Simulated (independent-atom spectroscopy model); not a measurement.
Calculated: specular X-ray reflectivity by Parratt recursion with Névot-Croce roughness and Henke factors; no beam divergence or background; θ is the grazing angle of incidence, not 2θ. Photon energy 8047.8 eV (λ = 1.5406 Å).

Q: A film of Bi₂Se₃ lies on SiC (density 3.21 g/cm³, roughness 0.74 nm). What thickness, density and surface roughness give this curve?

(θ (°), log₁₀ R): (0.070, -0.02), (0.090, -0.02), (0.110, -0.03), (0.130, -0.03), (0.150, -0.04), (0.170, -0.05), (0.190, -0.05), (0.210, -0.06), (0.230, -0.07), (0.250, -0.09), (0.270, -0.11), (0.290, -0.14), (0.310, -0.20), (0.330, -0.39), (0.350, -0.65), (0.370, -0.90), (0.390, -1.12), (0.410, -1.11), (0.430, -1.41), (0.450, -1.56), (0.470, -1.45), (0.490, -1.62), (0.510, -1.95), (0.530, -1.86), (0.550, -1.79), (0.570, -1.99), (0.590, -2.29), (0.610, -2.17), (0.630, -2.07), (0.650, -2.24), (0.670, -2.54), (0.690, -2.48), (0.710, -2.34), (0.730, -2.42), (0.750, -2.70), (0.770, -2.80), (0.790, -2.61), (0.810, -2.59), (0.830, -2.78), (0.850, -3.02), (0.870, -2.92), (0.890, -2.79), (0.910, -2.86), (0.930, -3.11), (0.950, -3.21), (0.970, -3.04), (0.990, -2.99), (1.010, -3.14), (1.030, -3.37), (1.050, -3.33), (1.070, -3.19), (1.090, -3.20), (1.110, -3.39), (1.130, -3.55), (1.150, -3.44), (1.170, -3.35), (1.190, -3.42), (1.210, -3.61), (1.230, -3.69), (1.250, -3.56)

A: The curve was made with thickness 45 nm, density 6.44 g/cm³ and roughness 0.27 nm. In a fit the fringe spacing fixes the thickness, the fringe contrast, and the critical angle where the film's is the higher one, the density, and the decay at high angle the roughness. Three successive clear minima on this grid, from 1.03° to 1.23°, give λ/(2Δsin θ) ≈ 44 nm without a refraction correction.
